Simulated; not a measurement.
Consider the following.

CoIrPt:
```cif
data_CoIrPt
_chemical_formula_sum 'Co1 Pt1 Ir1'
_space_group_name_H-M_alt 'P 1'
_space_group_IT_number 1
_cell_length_a 2.69313
_cell_length_b 2.69313
_cell_length_c 6.57771
_cell_angle_alpha 90.000
_cell_angle_beta 90.000
_cell_angle_gamma 120.000
loop_
_space_group_symop_operation_xyz
  'x, y, z'
loop_
_atom_site_label
_atom_site_type_symbol
_atom_site_fract_x
_atom_site_fract_y
_atom_site_fract_z
_atom_site_occupancy
Co1 Co 0.00000 0.00000 0.99516 1
Pt1 Pt 0.33333 0.66667 0.31909 1
Ir1 Ir 0.66667 0.33333 0.68574 1
```
The run is spin-polarised; directions of the spins, atom by atom: ↑ ↑ ↑.

This is the r²SCAN-relaxed structure.

Problem. All from r²SCAN in a plane-wave PAW code, unless another level is named. Give the formation energy from the elements (no fitted shifts).

Solution. 0.013 eV/atom.

Problem. And the density of states at the Fermi level?

Solution. 0.96 states/eV per atom (mean over ±0.08 eV).

Space group P3m1. The start of the workflow was typed in or built on a structure type; neither database checked (COD, Materials Project) lists it. Whether it is the stable phase at ambient conditions was not checked. The r²SCAN relaxation kept the symmetry of its start; its stability against distortions is not shown here. Spin order of the final state: ferromagnetic, chosen from 3 collinear starts compared on coarse meshes (ties went to the first, and starts can fall back to one state), not a proven ground state. Other orbital occupations within this spin state were not tried. The references are the lowest solids computed at this level, not always the standard phases. Spin–orbit coupling is left out wherever it is not named.

Potentials: the later of the program's two PAW sets.
